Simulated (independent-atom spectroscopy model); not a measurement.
FeCu₄: electron backscattering and penetration

Material: FeCu₄, density 8.711 g/cm³ (from a DFT-relaxed cell). Monte Carlo simulation with 6000 electron tracks, free-atom Dirac elastic cross sections and the Joy-Luo stopping power; no straggling, secondaries or channelling.

Beam tilt 70° from the normal.

| beam (keV) | backscatter coefficient | mean exit energy / beam energy | depth holding 99 % of tracks (nm) | median deposition depth (nm) | radius holding 90 % of exits (nm) |
| --- | --- | --- | --- | --- | --- |
| 2 | 0.56 | 0.75 | 24 | 4.9 | 16 |
| 5 | 0.57 | 0.79 | 95 | 22 | 59 |
| 10 | 0.59 | 0.81 | 280 | 69 | 180 |

Run: 0.35 s of CPU time on 1 thread of Intel(R) Xeon(R) Processor @ 2.60GHz (shared host), peak memory 0.87 GiB.
